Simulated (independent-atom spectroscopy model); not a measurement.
Simulated characterisation of Na₂Mn₂Se₃

Density 3.752 g/cm³ (from a DFT-relaxed cell); formula mass 393 g/mol; mass fractions Na 11.7 %, Mn 28.0 %, Se 60.3 %.

**Neutron scattering length density.** Computed from tabulated neutron scattering lengths and cross sections; absorption goes as the wavelength, and magnetic scattering is left out.

Wavelength 10 Å.

| Property | Result |
| --- | --- |
| Scattering length density | 1.36 × 10⁻⁶ Å⁻² |
| Critical q | 0.00827 Å⁻¹ |
| Absorption coefficient | 2.01 cm⁻¹ |
| Incoherent coefficient | 0.0288 cm⁻¹ |
| N × coherent cross section (no crystal structure) | 0.177 cm⁻¹ |
| 1/e length, absorption and incoherent | 4.91 mm |
| X-ray scattering length density at Cu Kα (rₑNΣf₁, Henke) | 27.7 × 10⁻⁶ Å⁻² |

**Ion backscattering.** Calculated for a thin film: kinematic factor at the mean atomic weight, Rutherford cross section in the laboratory frame with L'Ecuyer screening, area = atoms × cross section. Energy loss, isotope splitting and nuclear resonances are left out, resolution is ideal, and atoms about as light as the ion give no peak.

Conditions: 2 MeV ⁴He ions, scattering angle 165°.

```csv
energy (keV),assignment,relative intensity,kinematic factor,cross section (b/sr)
1001,Na,6.6,0.5007,0.153
1501,Mn,35.9,0.7505,0.827
1638,Se,100.0,0.8192,1.53
```
